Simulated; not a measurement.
Values for one crystal, relaxed and computed with an electronic-structure code at the PBEsol level (PAW); other levels are named.

```yaml
volume_per_atom: 23.98 Å³
electronic_character: metallic (no gap)
Pressure derivative B′: 4.9
Bulk modulus (Birch–Murnaghan fit): 49.7 GPa
Gap with spin–orbit coupling: none (metallic)
Density of states at the Fermi level: 1.7 states/eV per atom (mean over ±0.08 eV)
```

Task: Pick the material that matches.
(A) Zr, diamond
(B) Sr, hcp (Mg type)
(C) Cd, diamond
(D) Ce, nearly fcc (Cu type)

Result: D, Ce, nearly fcc (Cu type)

Space group C2/m (nearly fcc (Cu type)). The cell lies within 0.08 Å of space group Fm-3m (fcc (Cu type)), so the lower symmetry may be a remainder of the relaxation. The cell was relaxed with PBEsol under the symmetry of its start. No spin polarisation was allowed. The 4f shell is in the valence. No Hubbard U is applied. Spin–orbit coupling is left out wherever it is not named.

Potentials: the later of the program's two PAW sets.
